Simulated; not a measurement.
TaS2:
```xyz
6
Lattice="3.3408 0.0000 0.0000 -1.6704 2.8932 0.0000 0.0000 0.0000 14.8714" Properties=species:S:1:pos:R:3 pbc="T T T"
Ta     1.6704     0.9644     3.7179
Ta     0.0000     1.9288    11.1536
S      0.0000     0.0000     5.2807
S      0.0000     0.0000     9.5907
S      0.0000     0.0000    12.7164
S      0.0000     0.0000     2.1550
```

Relaxed with PBE.

**Question.** Which orbitals make up the states near the Fermi level in PBE in a plane-wave PAW code?

**Answer.** Within 0.5 eV of the Fermi level: Ta 5d 73 %, S 3p 21 %. Projections are on Löwdin-orthogonalised atomic valence shells; empty p or d shells of many metals are not among them.

**Question.** Tabulate the density of states.

**Answer.** States/eV per cell of 6 atoms, in 0.25 eV bins, energy from the Fermi level.

| E (eV) | total | S 3p | Ta 5d | S 3s |
|---|---|---|---|---|
| -7.85 | 0.00 | 0.00 | 0.00 | 0.00 |
| -7.60 | 0.00 | 0.00 | 0.00 | 0.00 |
| -7.35 | 0.00 | 0.00 | 0.00 | 0.00 |
| -7.10 | 0.00 | 0.00 | 0.00 | 0.00 |
| -6.85 | 0.00 | 0.00 | 0.00 | 0.00 |
| -6.60 | 0.00 | 0.00 | 0.00 | 0.00 |
| -6.35 | 0.00 | 0.00 | 0.00 | 0.00 |
| -6.10 | 0.00 | 0.00 | 0.00 | 0.00 |
| -5.85 | 0.00 | 0.00 | 0.00 | 0.00 |
| -5.60 | 1.88 | 1.18 | 0.34 | 0.09 |
| -5.35 | 3.30 | 2.00 | 0.72 | 0.17 |
| -5.10 | 4.68 | 2.85 | 1.08 | 0.18 |
| -4.85 | 6.01 | 3.57 | 1.79 | 0.19 |
| -4.60 | 3.27 | 1.99 | 1.11 | 0.07 |
| -4.35 | 3.16 | 2.25 | 0.78 | 0.08 |
| -4.10 | 6.01 | 3.91 | 1.17 | 0.43 |
| -3.85 | 7.97 | 5.24 | 1.76 | 0.54 |
| -3.60 | 4.89 | 3.17 | 1.23 | 0.29 |
| -3.35 | 2.22 | 1.50 | 0.56 | 0.08 |
| -3.10 | 2.26 | 1.60 | 0.53 | 0.05 |
| -2.85 | 11.30 | 8.13 | 2.84 | 0.11 |
| -2.60 | 4.57 | 3.11 | 1.31 | 0.04 |
| -2.35 | 4.13 | 2.68 | 1.33 | 0.02 |
| -2.10 | 4.66 | 3.16 | 1.35 | 0.01 |
| -1.85 | 5.51 | 3.90 | 1.42 | 0.03 |
| -1.60 | 6.94 | 5.61 | 1.04 | 0.17 |
| -1.35 | 7.46 | 6.45 | 0.70 | 0.18 |
| -1.10 | 4.44 | 4.08 | 0.21 | 0.06 |
| -0.85 | 1.33 | 1.27 | 0.03 | 0.01 |
| -0.60 | 0.00 | 0.00 | 0.00 | 0.00 |
| -0.35 | 2.26 | 0.51 | 1.55 | 0.02 |
| -0.10 | 6.16 | 1.31 | 4.49 | 0.07 |
| 0.15 | 3.29 | 0.69 | 2.44 | 0.04 |
| 0.40 | 2.07 | 0.43 | 1.55 | 0.03 |
| 0.65 | 1.27 | 0.30 | 0.91 | 0.02 |
| 0.90 | 0.70 | 0.20 | 0.45 | 0.01 |
| 1.15 | 0.24 | 0.07 | 0.16 | 0.01 |
| 1.40 | 0.00 | 0.00 | 0.00 | 0.00 |
| 1.65 | 0.00 | 0.00 | 0.00 | 0.00 |
| 1.90 | 0.00 | 0.00 | 0.00 | 0.00 |
| 2.15 | 0.00 | 0.00 | 0.00 | 0.00 |
| 2.40 | 0.29 | 0.02 | 0.24 | 0.00 |
| 2.65 | 1.18 | 0.26 | 0.81 | 0.01 |
| 2.90 | 5.18 | 1.63 | 3.09 | 0.05 |
| 3.15 | 10.39 | 3.25 | 6.45 | 0.12 |
| 3.40 | 8.64 | 2.16 | 5.87 | 0.15 |
| 3.65 | 6.47 | 1.24 | 4.60 | 0.15 |
| 3.90 | 6.04 | 1.10 | 4.17 | 0.21 |
| 4.15 | 5.69 | 1.51 | 3.33 | 0.23 |
| 4.40 | 6.02 | 1.82 | 3.18 | 0.28 |
| 4.65 | 2.79 | 0.93 | 1.46 | 0.12 |

Space group P6_3/mmc. The workflow started from a Materials Project entry (that database holds measured and hypothetical structures alike); the Crystallography Open Database files this formula in space group No. 194, but the cells were not matched. It is not the phase usual at ambient conditions (space group No. 164). The PBE relaxation kept the symmetry of its start; whether a distortion lowers the energy is not shown. No spin polarisation was allowed. A crystal of weakly bound layers computed without a dispersion correction: the cell and the soft elastic constants depend strongly on that. Spin–orbit coupling is left out wherever it is not named.

Potentials: the later of the program's two PAW sets.
